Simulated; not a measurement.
TePt:
```
CELL_PARAMETERS angstrom
      1.96863    -5.26349     0.00000
      1.96863     5.26349     0.00000
      0.00000     0.00000     3.89085
ATOMIC_POSITIONS crystal
  Te 0.64359 0.35641 0.25000
  Pt 0.89847 0.10153 0.25000
  Te 0.35641 0.64359 0.75000
  Pt 0.10153 0.89847 0.75000
```

Relaxed with PBEsol. Special points in fractions of this cell's reciprocal vectors: Γ (0.000, 0.000, 0.000); Y (-0.500, 0.500, 0.000); C0 (-0.285, 0.715, 0.000); Σ0 (0.285, 0.285, 0.000); Z (0.000, 0.000, 0.500); A0 (0.285, 0.285, 0.500); E0 (-0.285, 0.715, 0.500); T (-0.500, 0.500, 0.500); S (0.000, 0.500, 0.000); R (0.000, 0.500, 0.500).

### Question
List the band energies nearest the Fermi level at these points for PBEsol in a plane-wave PAW code.

### Answer
In eV from the Fermi level; about four levels below and three above (degenerate sets whole), none deeper than 8.9 eV; points with the same levels are listed once.

```
k                     below                above
--  -----------------------  -------------------
Γ   -2.15 -1.85 -1.58 -1.27       0.05 0.07 1.12
Y   -1.48 -0.75 -0.29 -0.01       0.28 2.21 4.56
C0  -2.72 -2.41 -2.30 -2.07       0.07 1.98 2.13
Z   -2.56 -2.56 -2.54 -2.54  0.03 0.03 2.31 2.31
A0  -1.73 -1.73 -0.31 -0.31  2.57 2.57 6.97 6.97
T   -3.02 -3.02 -1.78 -1.78  1.95 1.95 2.04 2.04
S   -2.36 -2.35 -2.03 -0.64       0.87 2.05 2.17
R   -1.95 -1.95 -0.73 -0.73  2.51 2.51 6.11 6.11
```

Space group Cmcm. The start of the workflow was typed in or built on a structure type; neither database checked (COD, Materials Project) lists it. COD files the formula under space group No. 166, 194. Whether it is the stable phase at ambient conditions was not checked. The PBEsol relaxation kept the symmetry of its start; its stability against distortions is not shown here. The run is not spin-polarised. Spin–orbit coupling is left out wherever it is not named.

Potentials: the earlier of the program's two PAW sets. The files were generated under PBE; for other functionals the program regenerates the frozen cores, and for LDA and PBEsol the local potential too.
